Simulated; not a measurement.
LaSi₂Ni₂ in space group I4/mmm (No. 139; Ni on 4d, La on 2a, Si on 4e) at seven volumes, plane-wave PAW PBE, shape and atoms relaxed at each. One row is withheld.

```
V (Å³/atom)  P (GPa)
-----------  -------
14.968         14.07
15.461          8.56
15.954             ?
16.448          0.00
16.941         -3.27
17.435         -5.92
17.928         -8.00
```

Question: Fit the shown pressures and predict the withheld one.

Answer: P = (3/2)B₀(x^(7/2) − x^(5/2))[1 + (3/4)(B′ − 4)(x − 1)] with x = (V₀/V)^(2/3). Least squares on the six rows gives V₀ = 16.445 Å³/atom, B₀ = 117 GPa, B′ = 5.26. At V = 15.954, x = 1.0204 and P = 3.84 GPa. The run itself gave 3.90 GPa.

The workflow started from an entry of the Crystallography Open Database (COD). Its standing as an ambient phase is unchecked. Symmetry was held in the PBE relaxation; whether a distortion lowers the energy is not shown. The workflow began spin-polarised and lost its moments. Scalar-relativistic: spin–orbit coupling is off unless named, which matters more the heavier the elements.

Potentials: the later of the program's two PAW sets.
